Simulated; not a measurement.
Ag (hcp (Mg type), space group No. 194) at seven volumes, the unnamed program at the PBEsol level (PAW), shape and atoms relaxed at each. One row is withheld.

| V (Å³/atom) | P (GPa) |
|---|---|
| 15.191 | 14.53 |
| 15.692 | 8.70 |
| 16.193 | 3.92 |
| 16.693 | 0.00 |
| 17.194 | -3.21 |
| 17.695 | -5.83 |
| 18.196 | ? |

### Question
Fit the shown pressures and predict the withheld one.

### Answer
Third-order Birch–Murnaghan: P = (3/2)B₀(x^(7/2) − x^(5/2))[1 + (3/4)(B′ − 4)(x − 1)] with x = (V₀/V)^(2/3). Least squares on the six rows gives V₀ = 16.694 Å³/atom, B₀ = 118.1 GPa, B′ = 5.65. At V = 18.196, x = 0.9442 and P = -7.97 GPa. The run itself gave -7.94 GPa.

Space group P6_3/mmc (hcp (Mg type)). The workflow started from a Materials Project entry (that database holds measured and hypothetical structures alike); the Crystallography Open Database files this formula in space group No. 194, but the cells were not matched. It is not the phase usual at ambient conditions (space group No. 225). Symmetry was held in the PBEsol relaxation; whether a distortion lowers the energy is not shown. No spin polarisation was allowed.

Potentials: the earlier of the program's two PAW sets. The files were generated under PBE; for other functionals the program regenerates the frozen cores, and for LDA and PBEsol the local potential too.
